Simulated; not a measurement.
# Molecular dynamics of ThOs₂B₂

Computed with an electronic-structure code (plane waves, PAW, 420 eV cutoff): PBEsol, scalar-relativistic, no spin polarisation, Γ-centred 3×3×3 mesh, 0.05 eV Gaussian smearing. The datasets are the program's generated set soft_2.

The chain of runs began from a structure of the Materials Project database, expanded in volume; all values here are this work's own. Such entries can be computed or ordered models and not known phases.

A 1×1×1 supercell of the relaxed crystal (10 atoms) starts from its ideal positions with Maxwell–Boltzmann velocities for 900 K; NVT with a Nosé–Hoover thermostat, time step 3.0 fs.

```xyz
10
Lattice="0.000 4.513 5.019 3.284 0.000 5.019 3.284 4.513 0.000" Properties=species:S:1:pos:R:3 pbc="T T T"
B     3.284    2.847    5.019
B     3.284    6.179    5.019
B     4.926    5.104    7.528
B     4.926    8.435    7.528
Os    3.284    4.513    6.394
Os    3.284    4.513    3.643
Os    4.926    6.769    6.153
Os    4.926    6.769    8.904
Th    0.000    0.000    0.000
Th    1.642    2.256    2.509
```

How do temperature, potential energy and pressure develop over the first steps?

Kinetic energy flows into the lattice: the temperature goes from 900 K to a minimum of 309 K at 51 fs and stands at 692 K after 90 fs, with the potential energy 45 meV/atom over the start. Starting from the bottom of their wells, the modes swing together and trade kinetic for potential energy, and the thermostat adds or takes energy besides: kinetic plus potential energy has changed by 21 meV/atom at the last step. The run is far too short for thermal averages. The temperature counts 3N − 3 degrees of freedom, and the pressure holds the kinetic part.

```
t (fs)  T (K)  E_pot − E_pot(0) (meV/atom)  P (GPa)  rms shift (Å)  drift of the conserved energy (meV/atom)
   0.0    900                          0.0     1.06          0.000                                      0.00
   3.0    863                          4.5     1.17          0.028                                      0.13
   6.0    765                         16.1     1.40          0.053                                      0.42
   9.0    643                         30.6     1.65          0.075                                      0.72
  12.0    536                         43.3     1.82          0.092                                      0.89
  15.0    466                         51.6     1.89          0.103                                      0.88
  18.0    431                         55.6     1.88          0.110                                      0.76
  21.0    418                         57.2     1.84          0.113                                      0.65
  24.0    413                         58.0     1.81          0.113                                      0.61
  27.0    410                         58.6     1.81          0.110                                      0.64
  30.0    414                         58.5     1.82          0.106                                      0.68
  33.0    427                         57.3     1.82          0.101                                      0.63
  36.0    443                         55.7     1.83          0.097                                      0.50
  39.0    446                         55.7     1.87          0.096                                      0.37
  42.0    421                         59.2     1.98          0.098                                      0.40
  45.0    372                         65.6     2.15          0.102                                      0.60
  48.0    325                         71.8     2.32          0.108                                      0.84
  51.0    309                         74.3     2.43          0.113                                      0.91
  54.0    334                         71.8     2.43          0.117                                      0.77
  57.0    381                         66.8     2.37          0.120                                      0.52
  60.0    421                         62.9     2.34          0.124                                      0.38
  63.0    435                         62.3     2.37          0.128                                      0.46
  66.0    433                         63.7     2.45          0.133                                      0.68
  69.0    440                         64.1     2.53          0.136                                      0.81
  72.0    470                         61.7     2.55          0.137                                      0.70
  75.0    511                         58.0     2.53          0.136                                      0.51
  78.0    542                         55.9     2.49          0.133                                      0.49
  81.0    558                         55.7     2.45          0.128                                      0.67
  84.0    579                         55.1     2.35          0.122                                      0.86
  87.0    625                         51.4     2.17          0.115                                      0.82
  90.0    692                         45.3     1.91          0.109                                      0.54
```

At t = 81.0 fs the atoms stand as follows. Give the forces (eV/Å).
```xyz
10
Lattice="0.000 4.513 5.019 3.284 0.000 5.019 3.284 4.513 0.000" Properties=species:S:1:pos:R:3 pbc="T T T"
B     3.218    2.841    5.133
B     3.329    6.115    5.059
B     4.862    5.230    7.548
B     4.817    8.571    7.424
Os    3.236    4.488    6.443
Os    3.282    4.499    3.672
Os    4.889    6.754    6.230
Os    4.895    6.755    9.032
Th   -0.018   -0.003   -0.117
Th    1.767    2.305    2.391
```

```tsv
atom	Fx	Fy	Fz
B1	0.66	-0.02	-1.08
B2	-0.39	0.43	-0.45
B3	0.77	-1.52	0.99
B4	-0.42	-1.23	1.05
Os5	0.70	0.09	-0.53
Os6	-0.63	0.36	-0.06
Os7	-0.08	0.89	-0.17
Os8	0.06	0.64	-0.58
Th9	0.10	0.17	0.16
Th10	-0.77	0.19	0.67
```

Cost: 48 s on 8 threads of Arm Neoverse V2 (shared host), peak memory 0.8 GiB.

Spin–orbit coupling, which matters for such heavy elements, is left out. The k-mesh is coarse, so small energy differences aren't converged.
